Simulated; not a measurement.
## BiAu$_{2}$ in the program, vacancy hop by nudged elastic band

Launch command:

```bash
dft run input.yaml --threads 4 --pin off --max-ram 8192MiB --backend cpu --events-out ev --progress --plain --runs-dir out
```

Input:

```yaml
crystal:
  lattice:
    - [0.0, 4.004278, 4.004278]
    - [4.004278, 0.0, 4.004278]
    - [8.008556, 8.008556, 0.0]
  atoms:
    - { symbol: Bi, position: [0.00109443, -0.00077955, -0.00035064] }
    - { symbol: Bi, position: [0.25565931, 0.24871527, 0.12301306] }
    - { symbol: Au, position: [0.61855865, 0.62568124, 0.31324101] }
    - { symbol: Au, position: [0.12389303, 0.62257208, 0.31189113] }
    - { symbol: Au, position: [0.62624323, 0.62239351, 0.06239678] }
    - { symbol: Au, position: [0.62746616, 0.11988376, 0.31075405] }
    - { symbol: Bi, position: [0.00232576, 0.00189054, 0.50091426] }
    - { symbol: Au, position: [0.62421494, 0.62302607, 0.81247609] }
    - { symbol: Au, position: [0.12556052, 0.63390575, 0.80911047] }
    - { symbol: Au, position: [0.62137369, 0.62299827, 0.56332375] }
    - { symbol: Au, position: [0.61686851, 0.12997263, 0.81780509] }
kpoints:
  mp_grid: { grid: [3, 3, 2] }
magnetization:
  spin_polarized: false
scf:
  occupations: { method: gaussian, width: 0.1 }
hamiltonian:
  pseudopotentials: { kind: paw }
  xc: pbe
basis:
  ecutwfc: 420
neb:
  images: 5
  relax_end_points: true
  climbing: true
  f_tol: 0.05
  max_iterations: 40
  order_check: false
  final_atoms:
    - { symbol: Bi, position: [0.25047347, 0.25434536, -0.3734638] }
    - { symbol: Bi, position: [0.25565931, 0.24871527, 0.12301306] }
    - { symbol: Au, position: [0.61855865, 0.62568124, 0.31324101] }
    - { symbol: Au, position: [0.12389303, 0.62257208, 0.31189113] }
    - { symbol: Au, position: [0.62624323, 0.62239351, 0.06239678] }
    - { symbol: Au, position: [0.62746616, 0.11988376, 0.31075405] }
    - { symbol: Bi, position: [0.00232576, 0.00189054, 0.50091426] }
    - { symbol: Au, position: [0.62421494, 0.62302607, 0.81247609] }
    - { symbol: Au, position: [0.12556052, 0.63390575, 0.80911047] }
    - { symbol: Au, position: [0.62137369, 0.62299827, 0.56332375] }
    - { symbol: Au, position: [0.61686851, 0.12997263, 0.81780509] }
```

Origin of the cell: a database entry, scaled a little.

The cell is 1×1×2 cells of BiAu2 with one Bi taken out; atom 1 (Bi) hops into the empty site, 3.45 Å away before the end points are relaxed. All atoms were shaken by about 0.02 Å first.

Output (shortened):

```
Warning: neb: disabling space-group detection — the band's intermediate images generally break the endpoint symmetry, so no spatial operation reduces the k-mesh or symmetrises the density, ex […]
Pseudopotentials: kind: paw
Pseudopotential: Bi, paw, valence charge 15, recommended cutoff 420 eV (normal), Bi.paw
Pseudopotential: Au, paw, valence charge 19, recommended cutoff 420 eV (normal), Au.paw
Functional definition: PBE
  exchange = pbe_x(kappa = kappa, mu = beta*pi^2/3)
  correlation = pbe_c(beta = beta)
parallel-image band execution: 4 concurrent image workers
NEB image 0
Crystal: 11 atoms, lattice volume = 256.822 Å³
Basis set: ecut = 420 eV, 5077 PW (Γ), exchange–correlation on 80×80×160 points (8 copies of the dense FFT grid, shifted against one another)
Bands: 119, of which v1, the nominal top of the filled ones, is band 99 counted from 1 (98 counted from 0)
[… 6 lines left out …]
Initial density: superposition of atomic densities (neutral atoms: chi_scale 0, normalization atom), corrected by the library's trained network
Functional: x = pbe(κ = 0.804, μ = 0.219515), c = pbe(β = 0.066725)
SCF iter   1: F=—  HF=-142384.070567 eV  Δρ=2.98e-3  dr2=4.71e-2  defer=29
SCF iter   2: F=—  HF=-142384.069438 eV  Δρ=1.87e-3  dr2=9.75e-3  defer=53
SCF iter   3: F=—  HF=-142384.067470 eV  Δρ=9.77e-4  dr2=4.91e-3  defer=53
[… 2 lines left out …]
SCF iter   6: F=—  HF=-142384.066516 eV  Δρ=4.32e-5  dr2=8.23e-6  defer=53
SCF iter   7: F=—  HF=-142384.066939 eV  Δρ=1.43e-5  dr2=8.83e-7  defer=53
SCF iter   8: F=-142384.066939 eV  HF=-142384.066939 eV  Δρ=4.73e-6  dr2=9.70e-8
NEB iter   1: max|band force component| = 2.429e-1 eV/Å  barrier→ = 0.6931 eV  barrier← = 0.6931 eV  CI = image 3  Δτ_max = 0.0882 Å  (64 SCF iters)
NEB iter   2: max|band force component| = 1.464e-1 eV/Å  barrier→ = 0.6749 eV  barrier← = 0.6749 eV  CI = image 3  Δτ_max = 0.0348 Å  (37 SCF iters)
NEB iter   3: max|band force component| = 4.622e-2 eV/Å  barrier→ = 0.6639 eV  barrier← = 0.6639 eV  CI = image 3  Δτ_max = 0.0653 Å  (37 SCF iters)
NEB iter   4: max|band force component| = 1.410e-1 eV/Å  barrier→ = 0.6540 eV  barrier← = 0.6540 eV  CI = image 3  Δτ_max = 0.0328 Å  (7 SCF iters)
NEB iter   5: max|band force component| = 1.514e-1 eV/Å  barrier→ = 0.6477 eV  barrier← = 0.6477 eV  CI = image 3  Δτ_max = 0.0653 Å  (35 SCF iters)
NEB iter   6: max|band force component| = 1.888e-1 eV/Å  barrier→ = 0.6350 eV  barrier← = 0.6350 eV  CI = image 3  Δτ_max = 0.1277 Å  (37 SCF iters)
NEB iter   7: max|band force component| = 1.324e-1 eV/Å  barrier→ = 0.6144 eV  barrier← = 0.6144 eV  CI = image 3  Δτ_max = 0.1458 Å  (38 SCF iters)
NEB iter   8: max|band force component| = 1.619e-1 eV/Å  barrier→ = 0.6195 eV  barrier← = 0.6195 eV  CI = image 3  Δτ_max = 0.0765 Å  (36 SCF iters)
NEB iter   9: max|band force component| = 3.875e-2 eV/Å  barrier→ = 0.6079 eV  barrier← = 0.6079 eV  CI = image 3  Δτ_max = 0.0000 Å  (34 SCF iters)
--- NEB band (7 images, 9 band iterations, 325 SCF iterations, 174 more in tests of the images' electronic states and relaxations of end points) ---
  forward barrier  = 0.607934 eV
  backward barrier = 0.607919 eV
  lagrangian_above_aufbau_ev (what the smearing adds, to first order; not taken off the barriers): saddle image -0.005794 eV, end points -0.005758 and -0.005702 eV
  climbing image's point = of an order that was not read
  energies are F+E_penalty+E_count in eV, relative to image 0
  image     s (Å)  Δ vs image 0  max|band force component| (eV/Å)
      0    0.0000      0.000000                                 —
      1    0.5456      0.086318                          7.016e-3
      2    1.0911      0.398569                          3.042e-2
  *   3    1.6366      0.607934                          2.926e-2
      4    2.1911      0.403696                          3.875e-2
      5    2.7456      0.100130                          1.182e-2
      6    3.3003      0.000014                                 —
```

The converged band:

| image | path over all atoms (Å) | ΔF (eV) | Bi x | y | z (Å) |
| --- | --- | --- | --- | --- | --- |
| 0 | 0.00 | 0.000 | -0.20 | -0.22 | 0.21 |
| 1 | 0.55 | 0.086 | -0.29 | -0.51 | 0.36 |
| 2 | 1.09 | 0.399 | -0.49 | -0.87 | 0.66 |
| 3 | 1.64 | 0.608 | -0.79 | -1.21 | 0.97 |
| 4 | 2.19 | 0.404 | -1.13 | -1.53 | 1.28 |
| 5 | 2.75 | 0.100 | -1.49 | -1.73 | 1.60 |
| 6 | 3.30 | 0.000 | -1.78 | -1.81 | 1.79 |

Relaxed start, forces in eV/Å:

```xyz
11
Lattice="0.000 4.004 4.004 4.004 0.000 4.004 8.009 8.009 0.000" Properties=species:S:1:pos:R:3:forces:R:3 pbc="T T T" image=0
Bi   -0.196   -0.219    0.212   -0.001   -0.004   -0.005
Bi    2.079    2.054    1.970    0.002    0.001    0.000
Au    5.248    4.754    5.016   -0.001    0.000    0.000
Au    4.815    3.048    2.737    0.001    0.000    0.000
Au    2.943    3.006    4.872   -0.002    0.001    0.001
Au    3.092    5.310    3.192    0.001    0.002    0.000
Bi    4.027    4.030   -0.041   -0.001   -0.004   -0.003
Au    8.942    8.977    5.101   -0.004    0.002    0.001
Au    9.067    7.023    3.059    0.003   -0.001   -0.001
Au    6.956    7.004    4.926    0.000   -0.001    0.001
Au    7.083    9.039    2.966    0.001    0.005    0.005
```

Highest image (3), forces in eV/Å:

```xyz
11
Lattice="0.000 4.004 4.004 4.004 0.000 4.004 8.009 8.009 0.000" Properties=species:S:1:pos:R:3:forces:R:3 pbc="T T T" image=3
Bi   -0.788   -1.205    0.969   -0.013    0.011   -0.005
Bi    2.036    2.144    2.034    0.003   -0.001    0.015
Au    5.157    4.868    5.007   -0.003    0.002    0.002
Au    4.710    3.110    2.806    0.007   -0.003   -0.006
Au    2.812    3.155    5.020   -0.001   -0.009    0.004
Au    2.896    5.296    3.212    0.000   -0.009    0.000
Bi    3.835    3.978   -0.016   -0.012    0.029   -0.027
Au    9.229    8.821    4.959    0.013   -0.012    0.000
Au    8.957    6.629    3.207    0.005   -0.006    0.016
Au    6.882    7.220    5.038    0.020   -0.001    0.004
Au    7.345    9.016    2.785   -0.020    0.000   -0.001
```

Relaxed end, forces in eV/Å:

```xyz
11
Lattice="0.000 4.004 4.004 4.004 0.000 4.004 8.009 8.009 0.000" Properties=species:S:1:pos:R:3:forces:R:3 pbc="T T T" image=6
Bi   -1.781   -1.809    1.788   -0.003    0.001    0.003
Bi    1.974    1.980    2.041    0.007    0.003   -0.003
Au    5.257    4.769    4.981    0.003   -0.001    0.000
Au    4.700    2.913    2.811   -0.005    0.000   -0.001
Au    3.015    3.053    5.090    0.001    0.000   -0.003
Au    2.949    5.186    3.266    0.001    0.003    0.002
Bi    3.952    3.923    0.025   -0.005   -0.005    0.005
Au    9.045    9.081    4.901    0.003   -0.001   -0.001
Au    8.978    6.930    3.035   -0.001    0.002    0.000
Au    7.012    7.066    5.142   -0.003   -0.001    0.002
Au    6.986    8.947    2.949    0.000   -0.001   -0.003
```

Barrier of this path: 0.61 eV forwards, 0.61 eV backwards, after 9 band iterations.

Caveats: no moments, though an odd count or open d shells may carry them; no spin-orbit coupling, though heavy elements are present; the k mesh is coarse if the cell is a metal; a small cell with a neutral vacancy and no spin, whose shape can make like sites unlike; the cell is held at a rescaled volume, and strain moves barriers; the hop was drawn among near neighbours and need not be the easiest path; few images and a loose tolerance, and neither the top nor the ends were tested for their order.

The run took 8.8 min on 4 threads of Arm Neoverse V2, on a shared host, peak memory 2.1 GiB, from the program's own first density.
